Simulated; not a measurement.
# A decomposition energy, worked out: ScSi6

The calculation used DFT PBE, scalar-relativistic, plane waves, PAW. All cells share a 420 eV cutoff and Γ-centred k meshes spaced at most about 0.3 Å⁻¹ (about 0.25 or finer for metals, 2π included). No spin polarisation.

Formation energies are uncorrected and refer to the elements' standard structures at the same level.

These are static total energies at zero pressure.

A trial structure of ScSi6 (reached from: 4-connected net of one element, guests in its cages; relaxed: space group Im-3m (No. 229), a = 6.641 Å) has a formation energy of 0.332 eV/atom. It holds Si–Si bonds in all directions (shortest 2.35 Å). At its composition the lowest mixture among the elements and 3 reference phases computed alike (others may be missing) consists of these:

```csv
phase,source,ΔE_f (eV/atom)
Si (solid),element,-0.001
ScSi (Cmcm),Materials Project,-0.839
```

The lowest database cell of Si (-0.001) lies slightly below the reference, hence the non-zero entry.

Question: Write the balanced decomposition and find its energy per atom, per formula unit and per mole of formula units.

Answer: Balancing Sc and Si gives ScSi6 → 5 Si + ScSi. The left side holds 7 atoms, and the products take 5/7 (Si) and 2/7 (ScSi) of them. The mixture therefore lies at 5/7 × (-0.001) + 2/7 × (-0.839) = -0.240 eV/atom. The reaction energy is -0.240 − (0.332) = -0.572 eV/atom. Times 7 atoms that is -4.004 eV per ScSi6, and times 96.485 it is -386 kJ per mole of ScSi6. Decomposition is downhill, so the trial structure is unstable against this mixture.
